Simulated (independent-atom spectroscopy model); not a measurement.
Simulated without chemical shifts from Dirac-Slater cross sections, dipole angular factors and TPP-2M paths; analyser transmission is flat. The TPP-2M gap parameter is set to 0, which shortens the paths if the solid is an insulator. At this photon energy non-dipole terms are ignored and TPP-2M is extrapolated. Listed are full shells bound by more than 14 eV, with kinetic energy above 150 eV and area above 1 % of the strongest (a doublet is listed only if both partners pass the cuts on binding and kinetic energy, and then whole if its stronger partner passes 1 %); Auger lines and the 2s levels of N, O and F are left out, and shallow levels are bands in real solids. Conditions: photon energy 2984.3 eV, 54.7° between source and analyser; density 5.743 g/cm³.

Problem. Every element of the compound shows at least one peak. Which elements are present, and in what ratio?

```csv
binding energy (eV),relative intensity
24.1,2.8
30.3,1.5
52.0,1.5
63.9,4.3
109.8,1.6
162.5,3.6
163.6,1.8
182.4,25.2
191.2,18.1
230.9,9.0
339.7,20.7
388.7,10.2
405.2,10.0
411.9,7.0
480.5,8.2
618.4,14.4
652.6,7.5
772.0,6.3
1528.0,100.0
1576.0,69.4
1950.0,42.8
2173.0,16.4
2398.0,8.9
2472.0,42.0
```

In this model the signal per atom, relative to the largest, is 1.00 for the peak at 1528.0, 0.288 for the peak at 618.4, 0.210 for the peak at 2472.0.

Solution. Yb₂CdS₄. Assignments: 24.1 Yb 5p3/2, 30.3 Yb 5p1/2, 52.0 Yb 5s, 63.9 Cd 4p, 109.8 Cd 4s, 162.5 S 2p3/2, 163.6 S 2p1/2, 182.4 Yb 4d5/2, 191.2 Yb 4d3/2, 230.9 S 2s, 339.7 Yb 4p3/2, 388.7 Yb 4p1/2, 405.2 Cd 3d5/2, 411.9 Cd 3d3/2, 480.5 Yb 4s, 618.4 Cd 3p3/2, 652.6 Cd 3p1/2, 772.0 Cd 3s, 1528.0 Yb 3d5/2, 1576.0 Yb 3d3/2, 1950.0 Yb 3p3/2, 2173.0 Yb 3p1/2, 2398.0 Yb 3s, 2472.0 S 1s. Intensity over signal per atom gives Yb 100.0/1.00 ≈ 100, Cd 14.4/0.288 ≈ 50, S 42.0/0.210 ≈ 200, in the ratio 2 : 1 : 4.
